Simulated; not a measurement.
## Calculated field gradients at the nuclei for MgAu4Se4Cl4O12

The cell is a Materials Project structure (computed, not necessarily an observed phase).

```xyz
25
Lattice="4.9137 0.0000 0.0000 -0.0659 10.2423 0.0000 -0.7097 -2.2368 10.9758" Properties=species:S:1:pos:R:3 pbc="T T T"
Mg    1.6664    5.6904    9.2125
Se    1.0122    0.8741    3.0614
Se    3.4077    0.4852    9.8998
Se    0.6382    6.9640    1.1219
Se    3.8711    7.2310    7.7343
Au    4.7332    3.8127    1.9304
Au   -0.0312    9.9819    0.0675
Au    3.9225    3.9619    9.0391
Au    4.4410   -0.8329    5.4837
Cl    2.2078    4.0108    7.5016
Cl    1.2879    4.5753    3.5310
Cl    3.1609    7.5843    4.7261
Cl    0.7514    1.0068    6.1361
O     1.4025    0.1478    1.5211
O     0.5527    4.5736   10.4423
O     4.5895    1.9491    2.7151
O     4.3001    8.1470    0.8463
O     4.4102    5.6636    1.1337
O    -0.2055   -0.6944   10.3261
O     3.4411    3.1321    0.5050
O     0.5588    6.9453    8.1639
O    -0.0262   -0.4538    3.5567
O    -0.3780    1.6591    9.5327
O     3.0411    7.2614    9.3714
O     3.9438   -1.2849    7.4159
```

Atom numbers follow the list; atoms alike are taken as one site, whose name carries the number of the first.

Level of theory: DFT, r2SCAN, plane waves and PAW, scalar-relativistic, 500 eV cutoff, Γ-centred 6×3×3 k-points, Fermi–Dirac smearing 0.05 eV.

V_zz is the principal component of the electric field gradient with the largest magnitude, η = (V_xx − V_yy)/V_zz and C_Q = eQV_zz/h.

25Mg: I = 5/2, Q = 199.4 mb; 197Au: I = 3/2, Q = 547.0 mb; Cl-35: I = 3/2, Q = -81.12 mb; O-17: I = 5/2, Q = -25.58 mb. Nuclear quadrupole moments: year-2017 set (Pyykkö).

(1) Give the quadrupolar parameters of the distinct sites.

## Answers

(1) 

| site | atoms (order as listed) | first shell | V_xx, V_yy, V_zz (10²¹ V/m²) | η | C_Q (MHz) |
| --- | --- | --- | --- | --- | --- |
| Mg | 1 | 3 O at 1.98–2.09 Å, 1 Cl at 2.46 Å; also 1 O at 3.25 Å | -0.093, -1.42, 1.51 | 0.88 | 7.29 |
| Se2 | 2 | 3 O at 1.75–1.76 Å | 13.15, 18.41, -31.6 | 0.17 | – |
| Se3 | 3 | 3 O at 1.67–1.81 Å | 12.44, 22.4, -34.8 | 0.29 | – |
| Se4 | 4 | 3 O at 1.73–1.78 Å | 12.33, 19.95, -32.3 | 0.24 | – |
| Se5 | 5 | 3 O at 1.68–1.84 Å | 9.81, 23.5, -33.3 | 0.41 | – |
| Au6 | 6 | 3 O at 2.03–2.04 Å, 1 Cl at 2.30 Å | -2.50, -7.22, 9.72 | 0.49 | 129 |
| Au7 | 7 | 4 O at 2.00–2.08 Å; also 1 O at 3.26 Å | -1.06, -6.73, 7.79 | 0.73 | 103 |
| Au8 | 8 | 2 O at 2.17–2.43 Å, 1 Cl at 2.30 Å; also 1 O at 3.12 Å | -6.76, -21.8, 28.6 | 0.53 | 378 |
| Au9 | 9 | 2 O at 2.01–2.05 Å, 2 Cl at 2.30–2.32 Å | -2.52, -6.11, 8.63 | 0.42 | 114 |
| Cl10 | 10 | 1 Au at 2.30 Å, 1 Mg at 2.46 Å, angle 73° | -5.32, -13.61, 18.93 | 0.44 | -37.1 |
| Cl11 | 11 | 1 Au at 2.30 Å | -14.03, -14.32, 28.4 | 0.01 | -55.6 |
| Cl12 | 12 | 1 Au at 2.32 Å; also 1 Se at 3.11 Å | -12.72, -15.35, 28.1 | 0.09 | -55.1 |
| Cl13 | 13 | 1 Au at 2.30 Å; also 1 Se at 3.09 Å | -13.22, -15.39, 28.6 | 0.08 | -56.1 |
| O14 | 14 | 1 Se at 1.75 Å, 1 Au at 2.04 Å, angle 124° | -1.02, -14.55, 15.57 | 0.87 | -9.63 |
| O15 | 15 | 1 Se at 1.78 Å, 1 Mg at 2.00 Å, 1 Au at 2.17 Å | -2.34, -10.80, 13.14 | 0.64 | -8.13 |
| O16 | 16 | 1 Se at 1.75 Å, 1 Au at 2.03 Å, angle 126° | -0.079, -15.16, 15.24 | 0.99 | -9.43 |
| O17 | 17 | 1 Se at 1.74 Å, 1 Au at 2.08 Å, angle 117°; also 1 Mg at 3.25 Å | 0.081, 14.38, -14.46 | 0.99 | 8.95 |
| O18 | 18 | 1 Se at 1.73 Å, 1 Au at 2.04 Å, angle 125°; also 1 Au at 3.12 Å | -1.10, -14.04, 15.14 | 0.85 | -9.37 |
| O19 | 19 | 1 Se at 1.81 Å, 1 Au at 2.00 Å, angle 120° | 1.06, 16.25, -17.31 | 0.88 | 10.7 |
| O20 | 20 | 1 Se at 1.77 Å, 1 Au at 2.04 Å, angle 117° | -0.49, -14.07, 14.56 | 0.93 | -9.01 |
| O21 | 21 | 1 Se at 1.68 Å, 1 Mg at 1.98 Å, angle 141°; also 1 Au at 3.26 Å | -5.67, -8.76, 14.43 | 0.21 | -8.93 |
| O22 | 22 | 1 Se at 1.76 Å, 1 Au at 2.01 Å, angle 123° | -0.36, -14.92, 15.27 | 0.95 | -9.45 |
| O23 | 23 | 1 Se at 1.67 Å; also 1 Au at 2.43 Å | -4.33, -10.59, 14.92 | 0.42 | -9.23 |
| O24 | 24 | 1 Se at 1.84 Å, 1 Au at 2.08 Å, 1 Mg at 2.09 Å | -0.69, -13.55, 14.25 | 0.90 | -8.81 |
| O25 | 25 | 1 Se at 1.76 Å, 1 Au at 2.05 Å, angle 113° | 1.90, 14.51, -16.42 | 0.77 | 10.2 |

At Se2, Se4 and Au8 V_zz stands upright on the plane through its three neighbours (within 8°) in each case. At Cl11, Cl12 and Cl13 V_zz points along its bond to Au (within 3°) in each case. At Cl10 V_zz points along the shorter of its two bonds, to Au (within 4°).

Se has no stable isotope with a ground-state quadrupole moment in the table, so no C_Q is given.

The largest force is 1.1 eV/Å, so the atoms aren't at the calculated equilibrium and relaxing them would move these values. Spin–orbit coupling is left out, which by the program's warning shifts gradients at and beside heavy atoms such as Au by some per cent, and by up to a factor of two. With these PAW files V_zz is typically within 2 to 3 % of all-electron values, but misses above 10 % occur on Au. Where η is near 1 the sign of V_zz means little.

The run took 14 min of wall time (28 min of CPU time) and 3.3 GiB at its peak, on 2 threads of Intel Xeon Processor @ 2.50GHz (Skylake/Cascade Lake) (x86_64; 62 cores open to the job, memory cap 5.0 GiB, no GPU), a shared host with a load of 0.9 a core.
